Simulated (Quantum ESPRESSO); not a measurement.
## Quadrupole interaction in Sr(HO)$_{2}$

```yaml
crystal:
  lattice:
    - [9.83839, 0.00000, 0.00000]
    - [0.00000, 3.91296, 0.00000]
    - [0.00000, 0.00000, 6.01057]
  atoms:
    - { symbol: Sr, position: [0.34048, 0.75000, 0.60243] }
    - { symbol: Sr, position: [0.65952, 0.25000, 0.39757] }
    - { symbol: Sr, position: [0.15952, 0.25000, 0.10243] }
    - { symbol: Sr, position: [0.84048, 0.75000, 0.89757] }
    - { symbol: H, position: [0.02647, 0.75000, 0.37126] }
    - { symbol: H, position: [0.97353, 0.25000, 0.62874] }
    - { symbol: H, position: [0.47353, 0.25000, 0.87126] }
    - { symbol: H, position: [0.52647, 0.75000, 0.12874] }
    - { symbol: H, position: [0.40793, 0.25000, 0.18493] }
    - { symbol: H, position: [0.59207, 0.75000, 0.81507] }
    - { symbol: H, position: [0.09207, 0.75000, 0.68493] }
    - { symbol: H, position: [0.90793, 0.25000, 0.31507] }
    - { symbol: O, position: [0.62481, 0.75000, 0.12692] }
    - { symbol: O, position: [0.37519, 0.25000, 0.87308] }
    - { symbol: O, position: [0.87519, 0.25000, 0.62692] }
    - { symbol: O, position: [0.12481, 0.75000, 0.37308] }
    - { symbol: O, position: [0.39365, 0.25000, 0.34573] }
    - { symbol: O, position: [0.60635, 0.75000, 0.65427] }
    - { symbol: O, position: [0.10635, 0.75000, 0.84573] }
    - { symbol: O, position: [0.89365, 0.25000, 0.15427] }
```
Geometry: a computed entry of the Materials Project; it was not checked against measured cells. It is Sr(HO)2 in Pnma; whether this form has been observed was not checked. Stability against distortions was not tested. Forces on the atoms reach 0.36 eV/Å at this level.

Computed: field gradients by a PBE PAW density (pw.x of a modified build of Quantum ESPRESSO, JTH datasets) with the all-electron reconstruction of Petrilli and co-workers, 30 Ha, k-mesh 3×6×4 through Γ.

| site | site symmetry | Vzz (10²¹ V/m²) | η_Q | ∣C_Q∣ (MHz) |
|---|---|---|---|---|
| Sr (atoms 1, 2, 3, 4) | m | 2.06 | 0.34 | 15.2 (⁸⁷Sr) |
| H1 (atoms 5, 6, 7, 8) | m | 4.47 | 0.01 | 0.31 (²H) |
| H2 (atoms 9, 10, 11, 12) | m | 3.81 | 0.06 | 0.26 (²H) |
| O1 (atoms 13, 14, 15, 16) | m | 13.07 | 0.08 | 8.09 (¹⁷O) |
| O2 (atoms 17, 18, 19, 20) | m | 11.10 | 0.03 | 6.87 (¹⁷O) |

Quadrupole moments taken as inputs (sizes, barn, from the tables of PySCF and pymatgen): ⁸⁷Sr 0.305, ²H 0.00286, ¹⁷O 0.0256.

Principal values are ordered |Vxx| ≤ |Vyy| ≤ |Vzz|, η = (Vxx − Vyy)/Vzz, and C_Q = eQVzz/h is given by its size. Cores are frozen. Against all-electron runs on small test molecules, this scheme's |Vzz| missed by −3 to +1 % on H, −2 to +6 % on O. Sr had no test against all-electron runs.
